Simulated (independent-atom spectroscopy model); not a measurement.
**Ion backscattering of KErW₂O₈**

Material: KErW₂O₈, density 7.132 g/cm³ (from a DFT-relaxed cell). Calculated for a thin film: kinematic factor at the mean atomic weight, Rutherford cross section in the laboratory frame with L'Ecuyer screening, area = atoms × cross section. Energy loss, isotope splitting and nuclear resonances are left out, resolution is ideal, and atoms about as light as the ion give no peak.

Input settings:

```yaml
task: "rbs"
elements: ["K", "Er", "W", "O"]
counts: [1, 1, 2, 8]
density: 7.132   # g/cm^3
ion: "H"
ion_energy: 0.1   # MeV
scattering_angle: 150   # deg
```

Conditions: 0.1 MeV ¹H ions, scattering angle 150°.

```
energy (keV)  assignment  relative intensity  kinematic factor  cross section (b/sr)
        79.0           O                 5.4            0.7903                  9.38
        90.8           K                 3.8            0.9083                  52.3
        97.8          Er                43.0            0.9778                   594
        98.0           W               100.0            0.9798                   690
```

Task: How do the shares of the listed intensity compare with the atomic fractions?

Result: W: 65.7 % of the intensity, 16.7 % of the atoms; Er: 28.3 % of the intensity, 8.3 % of the atoms; O: 3.6 % of the intensity, 66.7 % of the atoms; K: 2.5 % of the intensity, 8.3 % of the atoms. The Rutherford cross section grows roughly as Z².
